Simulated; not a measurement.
## CmB in the rocksalt structure

Level of theory: DFT, r²SCAN, scalar-relativistic, collinear spin; plane waves to 500 eV with PAW datasets, Γ-centred 12×12×12 mesh, 0.05 eV Gaussian smearing. The datasets are the program's generated set soft_2.

```cif
data_structure
_symmetry_space_group_name_H-M 'Fm-3m'
_symmetry_Int_Tables_number 225
_cell_length_a 5.3611
_cell_length_b 5.3611
_cell_length_c 5.3611
_cell_angle_alpha 90.000
_cell_angle_beta 90.000
_cell_angle_gamma 90.000
_cell_volume 154.09
loop_
_atom_site_label
_atom_site_type_symbol
_atom_site_symmetry_multiplicity
_atom_site_Wyckoff_symbol
_atom_site_fract_x
_atom_site_fract_y
_atom_site_fract_z
_atom_site_occupancy
Cm1 Cm 4 b 0.50000 0.00000 0.00000 1
B1 B 4 a 0.00000 0.00000 0.00000 1
```

The cell came from substitution into a structure type; whether the compound takes it is for experiment to say.

Magnetic state: ferromagnetic, site spin moments Cm 6.77; B 0.39 μB.

Question: Which orbitals carry the states at the Fermi level, and how many states are there?

Answer: Within 0.1 eV of it: B 2p 50 %, Cm 6d 36 %, Cm 5f 10 % (shares among the projected shells). The density of states at the Fermi level is about 2 states/eV per cell, averaged over 0.3 eV.

Density of states (tetrahedra, averaged over 0.5 eV; states/eV per cell of 2 atoms; energy in eV from the Fermi level; projections on Löwdin-orthogonalised atomic orbitals, summed over sites):

```
    E  total  Cm 5f up  Cm 5f down  B 2p  Cm 6d up  Cm 6d down
-7.60    0.2       0.0         0.0   0.0       0.0         0.0
-7.10    0.5       0.0         0.0   0.0       0.2         0.0
-6.60    0.8       0.0         0.0   0.0       0.3         0.0
-6.10    0.9       0.0         0.0   0.0       0.1         0.1
-5.60    0.7       0.0         0.0   0.0       0.0         0.2
-5.10    0.6       0.0         0.0   0.0       0.0         0.2
-4.60    0.2       0.0         0.0   0.0       0.0         0.0
-4.10    0.2       0.0         0.0   0.1       0.1         0.0
-3.60    1.3       0.7         0.0   0.3       0.2         0.0
-3.10    6.9       6.5         0.0   0.2       0.1         0.0
-2.60    6.2       5.8         0.0   0.1       0.1         0.0
-2.10    1.1       0.3         0.0   0.4       0.2         0.1
-1.60    1.1       0.1         0.0   0.5       0.2         0.2
-1.10    2.3       0.1         0.0   1.0       0.8         0.1
-0.60    1.5       0.1         0.0   0.7       0.5         0.1
-0.10    2.0       0.1         0.1   1.0       0.3         0.5
 0.40    2.7       0.0         0.4   1.3       0.2         0.7
 0.90    0.6       0.0         0.1   0.3       0.1         0.0
 1.40    0.5       0.0         0.2   0.1       0.1         0.1
 1.90    1.9       0.0         1.3   0.2       0.1         0.3
 2.40    6.7       0.0         6.2   0.1       0.2         0.1
 2.90    5.0       0.0         4.3   0.2       0.2         0.3
 3.40    1.2       0.0         0.5   0.2       0.3         0.2
 3.90    0.8       0.0         0.1   0.2       0.3         0.1
 4.40    1.0       0.0         0.2   0.2       0.4         0.1
 4.90    1.1       0.0         0.1   0.2       0.5         0.2
 5.40    1.3       0.0         0.1   0.2       0.6         0.3
 5.90    1.7       0.0         0.1   0.3       0.8         0.3
```

Without a U the 5f levels of Cm lie too near the Fermi level, so their share of the states there, and what hangs on it, is overstated. For elements this heavy, spin–orbit coupling would shift levels and gaps; it isn't included here. The run wasn't fully tested for a lower electronic state. Site moments are of spin, integrated over atomic spheres.

The run behind this (2 atoms in its input, 2 SCF iterations) took 21 s on 2 threads of Arm Neoverse V2, with a peak memory of 0.56 GiB. Launch command: `dft run input.yaml --threads 2 --pin off --max-ram 3072MiB --backend cpu --events-out ev --progress --plain --runs-dir out`. The host was shared, so the time is rough. The program was a development build.
